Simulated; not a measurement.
An input:

Input:
```yaml
crystal:
  lattice:
    - [4.7963974916, 0.0, 0.0]
    - [-2.3981987458, 4.1538020743, 0.0]
    - [0.0, 0.0, 6.5793465545]
  atoms:
    - { symbol: Nb, position: [0.5, 0.5, 0.6666666667] }
    - { symbol: Nb, position: [0.0, 0.5, 0.3333333333] }
    - { symbol: Nb, position: [0.5, 0.0, 0.0] }
    - { symbol: Si, position: [0.6831522668, 0.8415761334, 0.3333333333] }
    - { symbol: Si, position: [0.8415761334, 0.6831522668, 0.0] }
    - { symbol: Si, position: [0.1584238666, 0.8415761334, 0.6666666667] }
    - { symbol: Si, position: [0.3168477332, 0.1584238666, 0.3333333333] }
    - { symbol: Si, position: [0.1584238666, 0.3168477332, 0.0] }
    - { symbol: Si, position: [0.8415761334, 0.1584238666, 0.6666666667] }
kpoints:
  mp_grid: { grid: [10, 10, 6] }
hamiltonian:
  xc: r2scan
  pseudopotentials: { paw: { folder: ./paw }, kind: paw }
scf:
  occupations: { method: gaussian, width: 0.05 }
relax:
  f_tol: 0.01
  max_steps: 60
  cell: { stress_tol: 0.015 }
output: { eigenvalues: true }
```

### Question
How many symmetry operations and irreducible k-points will the run report?

### Answer
12 operations, 56 of 600 k-points.

### Question
With a cutoff of 500 eV, how many plane waves at Γ?

### Answer
3329.

It took around 3 core-minutes (rough) on shared server cores.

Space group P6_422. The workflow started from a Materials Project entry (that database holds measured and hypothetical structures alike); the Crystallography Open Database files this formula in space group No. 181, but the cells were not matched. Whether it is the stable phase at ambient conditions was not checked. The r²SCAN relaxation kept the symmetry of its start; whether a distortion lowers the energy is not shown. No spin polarisation was allowed.

Potentials: the earlier of the program's two PAW sets. The files were generated under PBE; for other functionals the program regenerates the frozen cores, and for LDA and PBEsol the local potential too.

The program is a plane-wave DFT code.
